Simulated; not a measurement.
Na2HgAs2, settings compared

Input:

```yaml
crystal:
  lattice:
    - [0.0, 3.821213, 0.0]
    - [3.821213, 0.0, 0.0]
    - [1.910606, 1.910606, -7.445375]
  atoms:
    - { symbol: Na, position: [0.325, 0.325, 0.35] }
    - { symbol: Na, position: [0.675, 0.675, 0.65] }
    - { symbol: As, position: [0.148, 0.148, 0.704] }
    - { symbol: As, position: [0.852, 0.852, 0.296] }
    - { symbol: Hg, position: [0.0, 0.0, 0.0] }
  symmetry: { tolerance: 0.0003 }
kpoints:
  mp_grid: { grid: [5, 5, 5], shift: [0, 0, 0] }
magnetization:
  spin_polarized: false
scf:
  occupations: { method: fermi_dirac }
hamiltonian:
  pseudopotentials: { kind: paw }
  xc: pbe
basis:
  ecutwfc: 420
output:
  forces: true
  stress: true
  eigenvalues: true
  write_density: true
  write_potential: true
  elf: true
  volumetric_format: npy
```

The command:

```bash
dft run input.yaml --threads 1 --pin off --max-ram 2560MiB --backend cpu --events-out ev --progress --plain --runs-dir out
```

Origin of the cell: a known structure type with other elements, at an estimated volume, so it need not be a known compound.

The smearing width isn't typed, so it takes its default of 0.1 eV.

Output of this run (shortened):

```
Pseudopotentials: kind: paw
Pseudopotential: Na, paw, valence charge 9, recommended cutoff 420 eV (normal), Na.paw
Pseudopotential: As, paw, valence charge 15, recommended cutoff 420 eV (normal), As.paw
Pseudopotential: Hg, paw, valence charge 20, recommended cutoff 420 eV (normal), Hg.paw
Functional definition: PBE
  exchange = pbe_x(kappa = kappa, mu = beta*pi^2/3)
  correlation = pbe_c(beta = beta)
Crystal: 5 atoms, lattice volume = 108.715 Å³
Basis set: ecut = 420 eV, 2141 PW (Γ), exchange–correlation on 54×54×108 points (8 copies of the dense FFT grid, shifted against one another)
Bands: 41, of which v1, the nominal top of the filled ones, is band 34 counted from 1 (33 counted from 0)
Symmetry: 16 space group operations
Space group: I4/mmm (ITA 139), of the structure as read, at distance tolerance 1.4e-3 Å
[… 7 lines left out …]
Initial density: superposition of atomic densities (neutral atoms: chi_scale 0, normalization atom), corrected by the library's trained network
Functional: x = pbe(κ = 0.804, μ = 0.219515), c = pbe(β = 0.066725)
SCF iter   1: F=—  HF=-26496.851118 eV  Δρ=2.02e-3  dr2=1.52e-2  defer=11
SCF iter   2: F=—  HF=-26496.851480 eV  Δρ=1.61e-3  dr2=3.98e-3  defer=18
SCF iter   3: F=—  HF=-26496.850311 eV  Δρ=3.84e-4  dr2=2.54e-4  defer=18
SCF iter   4: F=—  HF=-26496.850262 eV  Δρ=7.78e-5  dr2=7.61e-6  defer=18
SCF iter   5: F=—  HF=-26496.850331 eV  Δρ=2.10e-5  dr2=5.76e-7  defer=18
SCF iter   6: F=-26496.850331 eV  HF=-26496.850331 eV  Δρ=7.19e-6  dr2=4.29e-8
SCF 1 converged in 6 iterations: F = -26496.850331 eV  dr2 = 4.29e-8
SCF converged after 6 iterations
Free energy (F): -26496.850331 eV
Harris-Foulkes:  -26496.850331 eV  (|F-HF|=3.48e-8)
Internal energy: -26496.754845 eV  (E = F + TS)
E sigma→0 (E₀):  -26496.802588 eV
Entropy (-TS):   -0.095486 eV (-19.097 meV/atom)
Fermi energy:    8.258779 eV
--- Per-component energies (eV) ---
  E_band       = -1368.803961
  E_kinetic    = 1065.127547
  E_local      = -9404.067531  (includes V_loc(G=0)·N_el)
  E_nonlocal   = -1040.553093
  E_hartree    = 4296.085473
  E_xc         = -462.921196
  E_vxc        = -528.996932  (∫ρ·V_xc dr)
  E_paw        = -14138.600977  (= ΣΔE_a)
  E_vpaw       = -52.479023  (= ΣTr[D̂ρ^β])
  E_aug_tail   = 0.000885  (compensation charges beyond the density's cutoff)
  E_ewald      = -6811.825953
  E_smearing   = -0.095486  (= −TS)
  Σ components = -26496.850331   (vs F -26496.850331, Δ=0.00e0)
--- Forces (eV/Å), atoms counted from 1 ---
  atom   1  Na     0.000000     0.000000     0.468963
  atom   2  Na    -0.000000    -0.000000    -0.468963
  atom   3  As     0.000000     0.000000     3.650087
  atom   4  As    -0.000000    -0.000000    -3.650087
  atom   5  Hg     0.000000     0.000000     0.000000
  max |Σ_I F_I| component: 8.67e-19 eV/Å
--- Stress (GPa, compression-positive) ---
        9.012380       0.000000       0.000001
        0.000000       9.012380       0.000001
        0.000001       0.000001      41.183027
  P = ⅓ Tr σ = 19.7359 GPa (197.359 kbar)
```

The same input was run again with these changes:

1. `kpoints.mp_grid.grid` [5, 5, 5] → [2, 2, 2]; `scf.occupations.method` fermi_dirac → gaussian; `scf.occupations.width` default → 0.15
2. `scf.convergence.dr2_threshold` default → 1.0e-06
3. `accuracy` default → high
4. `basis.ecutwfc` 420 → "40 Ry/bohr"; `scf.max_iter` default → 60

```csv
run,end,SCF iterations,P (GPa),max force component (eV/Å),moment (μB),ΔE(σ→0) (meV/atom)
base,converged,6,19.74,3.650,–,0
1,converged,7,19.97,2.851,–,63.98
2,converged,6,19.74,3.650,–,0.00
3,converged,9,19.74,3.650,–,0.00
4,input refused,0,–,–,–,–
```

Energies are compared only where functional, datasets, charge and starting cell are the same.

Not properties of the system: run 1 (too coarse or loose: `kpoints.mp_grid.grid` = [2, 2, 2]).

Caveats of the base run: no spin-orbit coupling, though heavy elements are present; the k mesh is coarse if the cell is a metal.

Run 2: the SCF threshold is loose for forces.

The base run took 3.9 s on 1 thread of Intel(R) Xeon(R) 6975P-C (Granite Rapids) (shared host), peak memory 0.55 GiB, from the program's own first density.
